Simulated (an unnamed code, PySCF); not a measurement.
What different calculations give for ClSn+ (SMILES [Cl][Sn+])

| quantity | value | level | conditions |
|---|---|---|---|
| highest occupied level | -15.96 eV | M06-2X/def2-TZVPD, PySCF | [1] |
| highest occupied level | -15.10 eV | PBE0/def2-TZVPD, PySCF | [2] |
| highest occupied level | -15.09 eV | PBE0/def2-TZVPD, PySCF | [1] |
| highest occupied level | -14.32 eV | r2SCAN/def2-TZVPD, PySCF | [2] |
| mean static polarisability | 41.8 bohr³ | M06-2X/def2-TZVPD, PySCF | [1] |
| mean static polarisability | 40.8 bohr³ | PBE0/def2-TZVPD, PySCF | [2] |
| mean static polarisability | 41.2 bohr³ | PBE0/def2-TZVPD, PySCF | [1] |
| mean static polarisability | 40.9 bohr³ | r2SCAN/def2-TZVPD, PySCF | [2] |
| orbital gap | 7.86 eV | M06-2X/def2-TZVPD, PySCF | [1] |
| orbital gap | 6.04 eV | PBE0/def2-TZVPD, PySCF | [1] |
| orbital gap | 6.08 eV | PBE0/def2-TZVPD, PySCF | [2] |
| orbital gap | 4.68 eV | r2SCAN/def2-TZVPD, PySCF | [2] |
| vertical electron affinity (to the doublet; negative means unbound) | 6.92 eV | CCSD(T)/CBS(def2-TZVPPD,def2-QZVPPD), the unnamed code | [3] |

[1] gas phase, geometry B3LYP-D3(BJ)/def2-TZVP. [2] gas phase, geometry PBE0-D3(BJ)/def2-TZVP. [3] geometry B3LYP-D3(BJ)/def2-TZVP (unnamed code). Frozen core, no spin-orbit coupling.

Read each number with its level of theory.
